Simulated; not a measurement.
Computed properties of Mn$_{2}$Ge

Mn2Ge:
```xyz
6
Lattice="4.2445 0.0000 0.0000 -2.1223 3.6759 0.0000 0.0000 0.0000 5.2773" Properties=species:S:1:pos:R:3 pbc="T T T"
Mn     0.0000     0.0000     2.6386
Mn     0.0000     0.0000     0.0000
Mn     2.1223     1.2253     1.3193
Mn     0.0000     2.4506     3.9579
Ge     2.1223     1.2253     3.9579
Ge     0.0000     2.4506     1.3193
```
The run is spin-polarised; directions of the spins, atom by atom: ↑ ↑ ↑ ↑ ↓ ↓.

Space group P6_3/mmc (No. 194); conventional cell a = b = 4.245 Å, c = 5.277 Å, α = β = 90.00°, γ = 120.00°.

Method: r²SCAN (plane waves, PAW). Structure relaxed to zero pressure with the same functional. Other levels are named where they apply.

**Cell and energy**

* **Volume per atom**: 13.72 Å³
* **Density**: 7.36 g/cm³
* **Formation energy from the elements (no fitted shifts)**: -0.12 eV/atom

**Electronic structure**

* **Electronic character**: metallic (no gap)
* **Density of states at the Fermi level**: 0.44 states/eV per atom (mean over ±0.08 eV)

**Magnetism**

Magnetic order: ferromagnetic among the Mn atoms, with the Ge moments opposed
Net moment: 2.13 μB per atom

**Mechanics**

* **Bulk modulus (Birch–Murnaghan fit)**: 104 GPa
* **Pressure derivative B′**: 6.7

**Charges**

- Bader charges = Mn +0.30 to +0.44, Ge -0.73 e

The first step of the workflow began from a Materials Project structure, measured or hypothetical; the Crystallography Open Database copy checked does not list it. Whether it is the stable phase at ambient conditions was not checked. The cell was relaxed with r²SCAN under the symmetry of its start; whether a distortion lowers the energy is not shown. Magnetic state: ferromagnetic, chosen from 3 collinear starts compared on coarse meshes (ties went to the first, and starts can fall back to one state), not a proven ground state. The program gave a warning on the electronic state, which may not be the lowest. For itinerant 3d metals, meta-GGAs of the SCAN family and hybrids are commonly reported to give too large moments. The references are the lowest solids computed at this level, not always the standard phases. The manganese reference at this level is a Cmcm phase, not α-Mn. Scalar-relativistic: spin–orbit coupling is off unless named, which matters more the heavier the elements.

Potentials: the later of the program's two PAW sets.
